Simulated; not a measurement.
The relaxed structure here is a generated cell of Mo: the first start was made by placing the elements on the sites of a structure type, and the end was not matched to a known phase here, so it may be hypothetical. Known forms of Mo include space group No. 229.

One stationary structure of Mo. Calculation: PBEsol (plane waves to 420 eV, PAW, scalar-relativistic).

```xyz
2
Lattice="0.0000 2.6826 4.4273 1.3120 0.0000 4.4273 1.3120 2.6826 0.0000" Properties=species:S:1:pos:R:3 pbc="T T T"
Mo     1.9679     4.0239     6.6410
Mo     1.3120     2.6826     4.4273
```

Determine the symmetry and give the standard cell with its independent sites.

Space group Fddd, origin choice 1 (No. 70); a = 2.6239 Å, b = 5.3652 Å, c = 8.8547 Å, α = 90.00°, β = 90.00°, γ = 90.00°

```tsv
atom	site	symmetry	x	y	z
Mo	8b	222	0.5000	0.5000	0.5000
```

This is the AFLOW prototype A_oF8_70_a.

Give the shortest distances between elements (the closest pairs, up to four, under 3.6 Å).

Mo–Mo 2.62 Å.

| Property | Value |
|---|---|
| Volume per atom | 15.58 Å³ |
| Density | 10.22 g/cm³ |
| Band gap | zero (metallic) |
| Density of states at the Fermi level | about 0.72 states/eV/atom (0.05 eV Fermi–Dirac broadening, 20×20×20 k-mesh) |

No spin polarisation in the result.

It was reached from a disturbed copy of a I4₁/amd (No. 141) cell (AFLOW prototype A_tI4_141_a (A5, as in Sn)), against which it lies -0.63 eV/atom.
